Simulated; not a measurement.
Zn₄Te₃S in space group P-4m2 (No. 115; Pearson symbol tP8), the unnamed program at the PBE level (PAW), all energies at zero smearing, with the estimated change up to a 700 eV cutoff added, with one set of potentials and settings (totals compare only within such a set). Cell of 8 atoms (4 Zn, 1 S, 3 Te): -35122.496 eV.

| element | reference phase | E (eV/atom) |
|---|---|---|
| Zn | C2/m, 3 atoms in the cell | -3319.0322 |
| S | Fddd, 32 atoms in the cell | -902.0602 |
| Te | P3_221, 3 atoms in the cell | -6980.0553 |

Formation energy per atom, worked out: (-35122.496 − 4×(-3319.0322) − 1×(-902.0602) − 3×(-6980.0553))/8 = -0.518 eV/atom (-50 kJ per mol of atoms), at 0 K, without zero-point energy or fitted corrections.

The start of the workflow was typed in or built on a structure type; neither database checked (COD, Materials Project) lists it. Its standing as an ambient phase is unchecked. The PBE relaxation kept the symmetry of its start; its stability against distortions is not shown here. The references are the lowest solids computed at this level, not always the standard phases. Scalar-relativistic: spin–orbit coupling is off unless named, which matters more the heavier the elements.

Potentials: the earlier of the program's two PAW sets.
